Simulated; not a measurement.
Input and command of a plane-wave DFT calculation:

```yaml
crystal:
  lattice:
    - [3.315339244, 0.0, 0.0]
    - [0.0, 3.315339244, 0.0]
    - [0.0, 0.0, 3.4931020819]
  atoms:
    - { symbol: Sn, position: [0.5, 0.5, 0.5] }
    - { symbol: Pd, position: [0.0, 0.0, 0.0] }
basis:
  ecutwfc: 420
kpoints:
  mp_grid: { grid: [6, 6, 6] }
hamiltonian:
  xc: pbe
scf:
  occupations: { method: gaussian, width: 0.1 }
  lower_state_search: "off"
output:
  forces: true
  stress: true
  eigenvalues: true
relax:
  adjacent_minimum: "off"
  f_tol: 0.04
  max_steps: 70
  cell: { stress_tol: 0.4 }
```

```bash
dft run input.yaml --threads 1 --pin off --max-ram 2560MiB --backend cpu --events-out ev --progress --plain --runs-dir out
```

Processor: Intel(R) Xeon(R) 6975P-C (Granite Rapids), 1 thread, on a host shared with other jobs.

Question: How long does it run, and how much memory does it take?

Answer: About 3.8 s on 1 thread of Intel(R) Xeon(R) 6975P-C (Granite Rapids) (shared host), peak memory 0.38 GiB. It solves 20 bands at 40 k points (the mesh reduced by the symmetry that the task leaves, which can be less than the crystal's) with about 739 plane waves (on the last cell), in 20 SCF iterations over 4 ionic steps.
